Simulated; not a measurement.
# Is this K2Li2C stable against decomposition?

Method: DFT PBE, scalar-relativistic, plane waves, PAW. All cells share a 420 eV cutoff and Γ-centred k meshes spaced at most about 0.3 Å⁻¹ (about 0.25 or finer for metals, 2π included). Spin is collinear in cells that carry moments; the others ran without spin or lost their moments.

Energies over the elements count from the elements' standard structures at the same level, with no fitted energy shifts.

These are static total energies at zero pressure. The reference form of C is held partly by dispersion forces, which this level lacks. The magnetic state reached may not be the lowest.

The competitors are the elements and 6 reference phases of this chemical system (from databases or known types: K3Li, KC, KC8, LiC, LiC12, LiC6), relaxed at the same level; some compounds that the Crystallography Open Database lists (KC10) aren't among them, so the margin is a lower bound.

The candidate was reached from: random cell.

```cif
data_structure
_symmetry_space_group_name_H-M 'P6/mmm'
_symmetry_Int_Tables_number 191
_cell_length_a 5.5059
_cell_length_b 5.5059
_cell_length_c 7.1357
_cell_angle_alpha 90.000
_cell_angle_beta 90.000
_cell_angle_gamma 120.000
_cell_volume 187.33
loop_
_atom_site_label
_atom_site_type_symbol
_atom_site_symmetry_multiplicity
_atom_site_Wyckoff_symbol
_atom_site_fract_x
_atom_site_fract_y
_atom_site_fract_z
_atom_site_occupancy
K1 K 2 c 0.33333 0.66667 0.00000 1
Li1 Li 2 e 0.00000 0.00000 0.72023 1
C1 C 1 a 0.00000 0.00000 0.00000 1
```

The lowest competing mixture at this composition:

| phase | space group | source | share of atoms | ΔE_f (eV/atom) |
| --- | --- | --- | --- | --- |
| K | - | element | 0.3750 | -0.0013 |
| Li | - | element | 0.4000 | -0.0036 |
| KC8 | Fddd (No. 70) | Materials Project | 0.2250 | -0.032 |

The lowest database cells of K (-0.0013) and Li (-0.0036) lie slightly below the reference, hence the non-zero entries.

Question: What are the hull's energy here, the candidate's formation energy and its margin?

Answer: The hull lies at -0.009 eV/atom, the weighted sum of the last column. The candidate has 0.862 eV/atom, which is at least 0.87 eV/atom above it. The candidate matches no cell in the subsets of the Crystallography Open Database and the Materials Project at hand. The margin is far too high for a likely synthesis. It carries parallel moments up to 0.5 μB.
